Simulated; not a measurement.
Starting cell, SrO2 (space group I4/mmm):

```xyz
3
Lattice="-1.7378 1.7378 3.2309 1.7378 -1.7378 3.2309 1.7378 1.7378 -3.2309" Properties=species:S:1:pos:R:3 pbc="T T T"
Sr     0.0000     0.0000     0.0000
O      0.0000     0.0000     2.5014
O      0.0000     0.0000     3.9604
```

The atoms are displaced by Q × the pattern below (from a DFPT mode at Γ, largest move 1; Q in Å), at fixed cell. It is one choice among 2 degenerate patterns.

```csv
atom,x,y,z
Sr1,0.000,0.365,0.000
O2,0.000,-1.000,0.000
O3,0.000,-1.000,0.000
```

Method: LDA (plane waves to 420 eV, PAW, scalar-relativistic). k mesh 13×13×13 (Γ-centred), Fermi-Dirac smearing 0.05 eV. The energy includes the smearing's −TS. Stress and pressure are positive under compression. SrO2 was relaxed with its symmetry unable to fall. ΔE is measured from the undisplaced structure.

```tsv
Q (Å)	P (GPa)	−dE/dQ from forces (eV/Å)	ΔE (meV/cell)
-0.100	0.84	0.776	38.0
-0.083	0.58	0.639	[?]
-0.067	0.37	0.506	16.7
-0.050	0.21	0.376	[?]
-0.033	0.09	0.249	[?]
-0.017	0.02	0.124	1.0
0.000	0.00	0.000	0.0
0.017	0.02	-0.124	1.0
0.033	0.09	-0.249	[?]
0.050	0.21	-0.376	[?]
0.067	0.37	-0.506	16.7
0.083	0.58	-0.639	[?]
0.100	0.84	-0.776	38.0
```

What belongs in the gaps?


- -0.083, ΔE (meV/cell): 26.2
- -0.050, ΔE (meV/cell): 9.3
- -0.033, ΔE (meV/cell): 4.1
- 0.033, ΔE (meV/cell): 4.1
- 0.050, ΔE (meV/cell): 9.3
- 0.083, ΔE (meV/cell): 26.2

(A displaced cell: forces are minus the slopes of the energy, force constants its curvatures, and phonons follow from these.)
